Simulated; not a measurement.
A starting guess for V:

```
CELL_PARAMETERS angstrom
     -1.51000     1.51000     1.51000
      1.51000    -1.51000     1.51000
      1.51000     1.51000    -1.51000
ATOMIC_POSITIONS crystal
  V  0.00000 0.00000 0.00000
```
Starting moments (μB, in the order of the atoms V): 2.0.

**Question.** What pressure does DFT-PBE+D3(BJ) with PAW potentials find here?

**Answer.** -12.3 GPa.

**Question.** Cell and atoms are relaxed under the start's symmetry. What changes?

**Answer.** The volume shrinks by 6.8 % and the energy changes by -38 meV/atom; space group Im-3m. Structure at the end of this first relaxation, on a 15×15×15 k-mesh:
```
CELL_PARAMETERS angstrom
     -1.47496     1.47496     1.47496
      1.47496    -1.47496     1.47496
      1.47496     1.47496    -1.47496
ATOMIC_POSITIONS crystal
  V  0.00000 0.00000 0.00000
```

The cell was relaxed with PBE+D3(BJ) under the symmetry of its start. The workflow began spin-polarised and lost its moments. The pairwise dispersion correction was not fitted to metals.

Potentials: the later of the program's two PAW sets.
